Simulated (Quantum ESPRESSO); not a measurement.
CsCaBr$_{3}$, space group Pm-3m (No. 221):

```
CELL_PARAMETERS angstrom
      5.70867     0.00000     0.00000
      0.00000     5.70867     0.00000
      0.00000     0.00000     5.70867
ATOMIC_POSITIONS crystal
  Cs 0.00000 0.00000 0.00000
  Ca 0.50000 0.50000 0.50000
  Br 0.50000 0.00000 0.50000
  Br 0.00000 0.50000 0.50000
  Br 0.50000 0.50000 0.00000
```
The cell comes from the Materials Project (a computed structure). It is CsCaBr3 in Pm-3m; whether this form has been observed was not checked. Stability against distortions was not tested.

| site | Wyckoff letter | site symmetry |
|---|---|---|
| Cs | a | m-3m |
| Ca | b | m-3m |
| Br | c | 4/mmm |

Cores are frozen. Against all-electron runs on small test molecules, this scheme's |Vzz| missed by −5 % on Br.

Question: Where does symmetry force the field gradient to vanish or to be axial, and what does PBE PAW (JTH datasets; density from pw.x of a modified build of Quantum ESPRESSO, gradients reconstructed from it by a script) give?

Answer: 
| site | by symmetry | Vzz (a.u.) | η_Q |
|---|---|---|---|
| Cs | vanishes (cubic site) | 0 | – |
| Ca | vanishes (cubic site) | 0 | – |
| Br | axial, η = 0 (an axis of order 3 or more) | 0.943 | 0.00 |
